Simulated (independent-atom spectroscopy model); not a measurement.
Ion backscattering of CuSeO₄

Material: CuSeO₄, density 4.649 g/cm³ (from a DFT-relaxed cell). Simulated ion backscattering from a thin film (Rutherford cross sections with L'Ecuyer screening, mean atomic weights, no energy loss or resonances); ideal resolution, and atoms about as light as the ion give no peak.

Conditions: 2.3 MeV ⁴He ions, scattering angle 120°.

| energy (keV) | assignment | relative intensity | kinematic factor | cross section (b/sr) |
| --- | --- | --- | --- | --- |
| 1066 | O | 20.7 | 0.4635 | 0.104 |
| 1903 | Cu | 72.7 | 0.8276 | 1.45 |
| 1975 | Se | 100.0 | 0.8588 | 2.00 |

Question: How do the shares of the listed intensity compare with the atomic fractions?

Answer: Se: 51.7 % of the intensity, 16.7 % of the atoms; Cu: 37.6 % of the intensity, 16.7 % of the atoms; O: 10.7 % of the intensity, 66.7 % of the atoms. The Rutherford cross section grows roughly as Z².
